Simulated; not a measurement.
## Sr$_{2}$CaReO$_{6}$ in the program, relaxation

The input file (plane waves):

```yaml
crystal:
  lattice:
    - [0.0, 4.084382, 4.084382]
    - [4.084382, 0.0, 4.084382]
    - [4.084382, 4.084382, 0.0]
  atoms:
    - { symbol: Re, position: [0.0, 0.0, 0.0] }
    - { symbol: Ca, position: [0.5, 0.5, 0.5] }
    - { symbol: Sr, position: [0.25, 0.25, 0.25] }
    - { symbol: Sr, position: [0.75, 0.75, 0.75] }
    - { symbol: O, position: [0.75, 0.25, 0.25] }
    - { symbol: O, position: [0.25, 0.75, 0.25] }
    - { symbol: O, position: [0.25, 0.75, 0.75] }
    - { symbol: O, position: [0.75, 0.25, 0.75] }
    - { symbol: O, position: [0.25, 0.25, 0.75] }
    - { symbol: O, position: [0.75, 0.75, 0.25] }
  symmetry: { tolerance: 0.0003 }
kpoints:
  mp_grid: { grid: [7, 7, 7], shift: [0, 0, 0] }
magnetization:
  spin_polarized: false
scf:
  occupations: { method: fermi_dirac, width: 0.136 }
  lower_state_search: "off"
hamiltonian:
  pseudopotentials: { kind: paw }
  xc: r2scan
basis:
  ecutwfc: 500
  fft_grid_basis: typed
relax:
  max_steps: 60
  cell: { p_target: 0.0 }
  f_tol: 0.03
output:
  forces: true
  stress: true
  eigenvalues: true
  bader: true
  populations: true
  elf: true
  write_potential: true
  volumetric_format: npy
  dos:
    e_range: [-12, 8]
    de: 0.05
    projected: { site_lists: { Ca: [Ca], O: [O], Re: [Re], Sr: [Sr] } }
  write_density: true
checkpoint:
  read: saved_state
```

The command:

```bash
dft run input.yaml --threads 2 --pin off --max-ram 3584MiB --backend cpu --events-out ev --progress --plain --runs-dir out
```

Origin of the cell: a known structure type with other elements, at an estimated volume, so it need not be a known compound.

The saved state is a converged single point of the same cell.

Output (shortened):

```
band count auto-derived: 52 (N_el = 81.0; filled up to band 41; 51 by the electrons, moments and atoms)
Pseudopotentials: kind: paw
Pseudopotential: Re, paw, valence charge 15, recommended cutoff 500 eV (meta_gga), Re.paw
Pseudopotential: Ca, paw, valence charge 10, recommended cutoff 500 eV (meta_gga), Ca.paw
Pseudopotential: Sr, paw, valence charge 10, recommended cutoff 500 eV (meta_gga), Sr.paw
Pseudopotential: O, paw, valence charge 6, recommended cutoff 500 eV (meta_gga), O.paw
Functional definition: r2SCAN
  exchange = r2scan_x(k0 = k0, k1 = k1, a1 = a1)
  correlation = r2scan_c
Crystal: 10 atoms, lattice volume = 136.273 Å³
Basis set: ecut = 500 eV, 3479 PW (Γ), exchange–correlation on 180×180×180 points (64 copies of the dense FFT grid, shifted against one another)
[… 17 lines left out …]
Initial density: read from a saved state, or passed on in memory by an earlier SCF of this step, an earlier step, the calling program or the single point that the run made first
Functional: x = r2scan, c = r2scan; τ floored in thin density (d = 2e-4 eV/Å³)
SCF iter   1: F=-23233.002431 eV  HF=-23232.997298 eV  Δρ=7.41e-4  dr2=1.78e-4  dr2_τ=2.82e-3
SCF iter   2: F=-23233.002732 eV  HF=-23233.002548 eV  Δρ=3.72e-4  dr2=2.54e-5  dr2_τ=7.86e-5
SCF iter   3: F=-23233.002901 eV  HF=-23233.002861 eV  Δρ=1.80e-4  dr2=9.07e-6  dr2_τ=1.61e-5
SCF iter   4: F=-23233.002903 eV  HF=-23233.002904 eV  Δρ=2.33e-5  dr2=1.34e-6  dr2_τ=1.28e-7
SCF iter   5: F=-23233.002904 eV  HF=-23233.002904 eV  Δρ=1.84e-5  dr2=3.24e-7  dr2_τ=5.20e-8
SCF iter   6: F=-23233.002904 eV  HF=-23233.002904 eV  Δρ=4.85e-6  dr2=2.80e-8  dr2_τ=4.44e-9
relax step   1: F+E_penalty+E_count = -23233.002904 eV  Δ(F+E_penalty+E_count) = +0.000e0 eV  max|allowed force component| = 5.742e0 eV/Å  Δτ_max = 0.0000 Å  P = -3.416 GPa  Ω = 136.273 Å³  ( […]
relax step   2: F+E_penalty+E_count = -23235.524037 eV  Δ(F+E_penalty+E_count) = -2.521e0 eV  max|allowed force component| = 1.062e0 eV/Å  Δτ_max = 0.1624 Å  P = +9.220 GPa  Ω = 132.776 Å³  e […]
relax step   3: F+E_penalty+E_count = -23235.697912 eV  Δ(F+E_penalty+E_count) = -1.739e-1 eV  max|allowed force component| = 4.660e-1 eV/Å  Δτ_max = 0.0146 Å  P = -2.451 GPa  Ω = 140.884 Å³ […]
relax step   4: F+E_penalty+E_count = -23235.721532 eV  Δ(F+E_penalty+E_count) = -2.362e-2 eV  max|allowed force component| = 4.264e-2 eV/Å  Δτ_max = 0.0067 Å  P = -0.209 GPa  Ω = 139.379 Å³ […]
relax step   5: F+E_penalty+E_count = -23235.721756 eV  Δ(F+E_penalty+E_count) = -2.238e-4 eV  max|allowed force component| = 1.140e-3 eV/Å  Δτ_max = 0.0007 Å  P = +0.008 GPa  Ω = 139.246 Å³ […]
relax step   6: F+E_penalty+E_count = -23235.722931 eV  Δ(F+E_penalty+E_count) = -1.176e-3 eV  max|allowed force component| = 1.025e-3 eV/Å  Δτ_max = 0.0000 Å  P = +0.007 GPa  Ω = 139.246 Å³  stress off target by 6.57e-3 GPa […]
SCF 6 converged in 7 iterations: F = -23235.722931 eV  dr2 = 1.15e-11
basis re-selected at this cell: Δ(F+E_penalty+E_count) = -1.176e-3 eV, ΔP = -0.002 GPa vs the last step (what re-selecting the basis moved, of the pressure what is left beyond the Pulay corre […]
SCF converged after 7 iterations
Free energy (F): -23235.722931 eV
Harris-Foulkes:  -23235.722931 eV  (|F-HF|=7.28e-12)
Internal energy: -23235.499658 eV  (E = F + TS)
E sigma→0 (E₀):  -23235.611295 eV
Entropy (-TS):   -0.223273 eV (-22.327 meV/atom)
Fermi energy:    11.048518 eV
--- Per-component energies (eV) ---
  E_band       = -554.097323
  E_kinetic    = 2371.560512
  E_local      = -5461.193429  (includes V_loc(G=0)·N_el)
  E_nonlocal   = 795.136604
  E_hartree    = 1842.731093
  E_xc         = -1295.222434
  E_vxc        = -1529.434968  (∫ρ·V_xc dr)
  E_paw        = -15941.834784  (= ΣΔE_a)
  E_vpaw       = -505.130635  (= ΣTr[D̂ρ^β])
  E_aug_tail   = 0.005572  (compensation charges beyond the density's cutoff)
  E_vtau       = 89.496896  (kinetic-family band-sum trace: ∫τ·v_τ [+ j·A + Jᵃ·Aᵃ] dr)
  E_ewald      = -5545.507536
  E_core_change = -1.175254  (= ΣΔE_core)
  E_smearing   = -0.223273  (= −TS)
  Σ components = -23235.722931   (vs F -23235.722931, Δ=0.00e0)
--- Forces (eV/Å), atoms counted from 1 ---
  atom   1  Re    -0.000000     0.000000     0.000000
  atom   2  Ca     0.000000     0.000000     0.000000
  atom   3  Sr    -0.000000     0.000000     0.000000
  atom   4  Sr     0.000000    -0.000000    -0.000000
  atom   5  O      0.001025    -0.000000     0.000000
  atom   6  O      0.000000     0.001025     0.000000
  atom   7  O     -0.001025    -0.000000    -0.000000
  atom   8  O     -0.000000    -0.001025     0.000000
  atom   9  O     -0.000000     0.000000     0.001025
  atom  10  O      0.000000    -0.000000    -0.001025
  max |Σ_I F_I| component: 1.23e-17 eV/Å
--- Stress (GPa, compression-positive) ---
        0.006568      -0.000000      -0.000000
       -0.000000       0.006568      -0.000000
       -0.000000      -0.000000       0.006568
  P = ⅓ Tr σ = 0.0066 GPa (0.066 kbar)
--- Relaxed structure (5 steps of the walk, 5 accepted, 1 SCFs on fresh bases) ---
  F+E_penalty+E_count = -23235.722931 eV   max|allowed force component| = 1.025e-3 eV/Å   (the final SCF, on the basis selected at the relaxed cell)
  cell:  # Å, volume = 139.2458 Å³
    - [0.0, 4.113872, 4.113872]
    - [4.113872, 0.0, 4.113872]
    - [4.113872, 4.113872, 0.0]
  atoms:
    - { symbol: Re, position: [-2.650e-18, -9.994e-19, 1.124e-18] }
    - { symbol: Ca, position: [0.5, 0.5, 0.5] }
    - { symbol: Sr, position: [0.25, 0.25, 0.25] }
    - { symbol: Sr, position: [0.75, 0.75, 0.75] }
    - { symbol: O, position: [0.769001, 0.230999, 0.230999] }
    - { symbol: O, position: [0.230999, 0.769001, 0.230999] }
    - { symbol: O, position: [0.230999, 0.769001, 0.769001] }
    - { symbol: O, position: [0.769001, 0.230999, 0.769001] }
    - { symbol: O, position: [0.230999, 0.230999, 0.769001] }
    - { symbol: O, position: [0.769001, 0.769001, 0.230999] }
--- Löwdin populations: 10 sites ---
  site symbol       q [e]
     0     Re     13.1675
     1     Ca      8.3152
     2     Sr      8.2846
     3     Sr      8.2846
     4      O      7.0034
     5      O      7.0034
     6      O      7.0034
     7      O      7.0034
     8      O      7.0034
     9      O      7.0034
  spilling = 0.011456 (of n_electrons = 81.000000)
--- Bader charges: 10 sites ---
  site symbol  charge [e]  shift [e]
     0     Re      2.8749     0.0054
     1     Ca      1.5334     0.0010
     2     Sr      1.6567     0.0000
     3     Sr      1.6567     0.0000
     4      O     -1.2870     0.0007
     5      O     -1.2870     0.0007
     6      O     -1.2870     0.0007
     7      O     -1.2870     0.0007
     8      O     -1.2870     0.0007
     9      O     -1.2870     0.0007
  estimated error of the sums over rays = 4.5e-4 e
```

Before:

Space group Fm-3m (No. 225); the run's cell has a = 5.776 Å, b = 5.776 Å, c = 5.776 Å, α = 60.00°, β = 60.00°, γ = 60.00°. Shortest distances: O–Re 2.04 Å, Ca–O 2.04 Å, O–Sr 2.89 Å, O–O 2.89 Å, Re–Sr 3.54 Å, Ca–Sr 3.54 Å.

The relaxed structure.

Space group Fm-3m (No. 225); the run's cell has a = 5.818 Å, b = 5.818 Å, c = 5.818 Å, α = 60.00°, β = 60.00°, γ = 60.00°. Shortest distances: O–Re 1.90 Å, Ca–O 2.21 Å, O–O 2.69 Å, O–Sr 2.91 Å, Re–Sr 3.56 Å, Ca–Sr 3.56 Å.

* Free energy lowered by: 272.0 meV/atom
* Volume change: 2.18 %
* Final pressure: 0.01 GPa
* Relaxation steps listed: 6
* Formation energy (elements under the same functional, gases as molecules, uncorrected): -2.700 eV/atom

Caveats: no moments, though an odd count or open d shells may carry them; no spin-orbit coupling, though heavy elements are present; the given cell is far from equilibrium, with atoms too close or a volume far off; the relaxation held the start's symmetry, so the end may be a saddle point.

The run took 83 s on 2 threads of Arm Neoverse V2, with other jobs on the host, peak memory 0.92 GiB, from a saved density.
